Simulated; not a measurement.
A distorted cell of CoPtO₂ (space group R-3m):

```
CELL_PARAMETERS angstrom
      1.36740     0.78947     5.71737
     -1.36740     0.78947     5.71737
      0.00000    -1.57894     5.71737
ATOMIC_POSITIONS crystal
  Co 0.50000 0.50000 0.50000
  Pt 0.00000 0.00000 0.00000
  O  0.11206 0.11206 0.11206
  O  0.88794 0.88794 0.88794
```

Method: PBE (plane waves to 420 eV, PAW, scalar-relativistic). k mesh 15×15×15 (Γ-centred), Fermi-Dirac smearing 0.05 eV. The energy includes the smearing's −TS. Compression counts positive. CoPtO2 is run without spin polarisation and with no Hubbard U. CoPtO2 was relaxed with its symmetry unable to fall. Spin-orbit coupling is left out, though Pt is heavy. The relaxation of CoPtO2 began in P1 and ended in this group. This structure of CoPtO2 comes from the Materials Project and wasn't matched to a measured cell, so whether it has been observed is unchecked.

### Question
Give the stress tensor in GPa and the pressure.

### Answer
```
   37.0      0.0      0.0
    0.0     37.0      0.0
    0.0      0.0     52.3
```
The pressure, a third of the trace, is 42.1 GPa.

### Question
It is the relaxed cell scaled evenly to V/V₀ = 0.880, atoms relaxed where free. What is its energy relative to the relaxed cell?

### Answer
146 meV/atom.

(A scan under strain: stresses follow from slopes of the energy per volume, elastic moduli from its curvatures.)
